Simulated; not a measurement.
Values for one crystal, relaxed and computed with r²SCAN (plane waves, PAW); other levels are named.

```yaml
volume_per_atom: 11.74 Å³
electronic_character: metallic (no gap)
debye_temperature_from_the_elastic_constants: 544 K
hill_bulk_and_shear_moduli: 176 and 83.9 GPa
mechanical_stability: stable (all eigenvalues of C positive)
Formation energy from the elements (no fitted shifts): -0.68 eV/atom
Elastic constants (relaxed ions, GPa): C11 = 231, C12 = 149, C44 = 135
```

Q: Which of these materials gives this?
(A) Al3Ru2, I4/mmm (Al on 2a, Al on 4e, Ru on 4e)
(B) ZrZn, CsCl type
(C) AlNi, CsCl type
(D) Al3Ni2, La2O3 or Ni2Al3 type

A: C, AlNi, CsCl type

Space group Pm-3m (CsCl type). The cell was relaxed with r²SCAN under the symmetry of its start. The workflow began spin-polarised and lost its moments. The cell computed holds one magnetic atom, so no antiferromagnetic order was within reach. As this level gives no gap, shear constants depend on the k-mesh and smearing (Fermi–Dirac, 0.1 eV here). The references are the lowest solids computed at this level, not always the standard phases.

Potentials: the later of the program's two PAW sets.
